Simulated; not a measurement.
AuI:
Space group P4₂/ncm, origin choice 1 (No. 138); a = b = 4.3126 Å, c = 14.1248 Å, α = β = γ = 90.00°

| atom | site | symmetry | x | y | z |
|---|---|---|---|---|---|
| Au | 4c | ..2/m | 0.2500 | 0.2500 | 0.2500 |
| I | 4e | 2.mm | 0.0000 | 0.5000 | 0.0987 |

Relaxed with r²SCAN+D4. r²SCAN+D4 (plane waves, PAW) gives a gap of 1.76 eV.

Task: What gap does HSE06 give on the same cell (PAW)?

Result: 2.37 eV, 0.61 eV more. The hybrid was solved on a coarser mesh and at special points; its gap is the smallest among all of these.

Cost on shared cores: the r²SCAN+D4 run (SCF on a 7×7×2 mesh, then bands and DOS) around 10 core-minutes (rough), the HSE06 run (SCF on 4×4×2, then a few points) around 5 core-minutes (rough); the tasks are unlike.

Space group P4_2/ncm. The workflow started from a Materials Project entry (that database holds measured and hypothetical structures alike); the Crystallography Open Database files this formula in space group No. 138, but the cells were not matched. Whether it is the stable phase at ambient conditions was not checked. Symmetry was held in the r²SCAN+D4 relaxation; whether a distortion lowers the energy is not shown. Scalar-relativistic: spin–orbit coupling is off unless named, which matters more the heavier the elements.

Potentials: the later of the program's two PAW sets.
